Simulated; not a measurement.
## BePt: computed property card

BePt:
```
CELL_PARAMETERS angstrom
      2.77247     0.00000     0.00000
      0.00000     2.77247     0.00000
      0.00000     0.00000     2.92114
ATOMIC_POSITIONS crystal
  Be 0.50000 0.50000 0.50000
  Pt 0.00000 0.00000 0.00000
```

Space group P4/mmm (No. 123), nearly CsCl type; conventional cell a = 2.772 Å, b = 2.772 Å, c = 2.921 Å, α = 90.00°, β = 90.00°, γ = 90.00°.

Method: the unnamed program at the PBEsol level (PAW). The cell and atoms are relaxed at this level. Other levels are named where they apply.

### Cell and energy

Volume per atom: 11.23 Å³
Density: 15.09 g/cm³
Formation energy from the elements (no fitted shifts): -0.77 eV/atom

### Electronic structure

* **Electronic character**: metallic (no gap)
* **Density of states at the Fermi level**: 0.21 states/eV per atom (mean over ±0.08 eV)
* **Gap with spin–orbit coupling**: none (metallic)

### Mechanics

Bulk modulus (Birch–Murnaghan fit): 228 GPa
Pressure derivative B′: 4.8
Elastic constants (relaxed ions, GPa): C11 = 442, C12 = 99.3, C13 = 190, C33 = 256, C44 = 96.4, C66 = 89.1
Mechanical stability: stable (all eigenvalues of C positive)
Hill bulk and shear moduli: 230 and 92.6 GPa
Young's modulus: 245 GPa
Poisson's ratio: 0.32
Debye temperature from the elastic constants: 369 K

### Phonons

- Highest zone-centre frequency: 368 cm⁻¹
- Zone-centre stability: no imaginary mode at Γ

A made-up cell: these elements were put on the sites of a structure type; neither database checked (COD, Materials Project) lists it. Whether it is the stable phase at ambient conditions was not checked. The cell lies within 0.15 Å of space group Pm-3m (CsCl type), but the tetragonal distortion is real at this level: the relaxed cell keeps c longer than a with almost no stress left, and C11 and C33 differ strongly. The PBEsol relaxation kept the symmetry of its start. The run is not spin-polarised. As this level gives no gap, shear constants depend on the k-mesh and smearing (Fermi–Dirac, 0.1 eV here). As this level gives no gap, phonon frequencies hold no LO–TO term and depend on the k-mesh and smearing (Fermi–Dirac, 0.1 eV here). Axis ratios of metals converge slowly with the k-mesh, so a and c are less sure than the volume. On the denser mesh and wider smearing of the elastic run this cell carries a stress of 0.4 GPa. The references are the lowest solids computed at this level, not always the standard phases. Spin–orbit coupling is left out wherever it is not named.

Potentials: the earlier of the program's two PAW sets. The files were generated under PBE; for other functionals the program regenerates the frozen cores, and for LDA and PBEsol the local potential too.
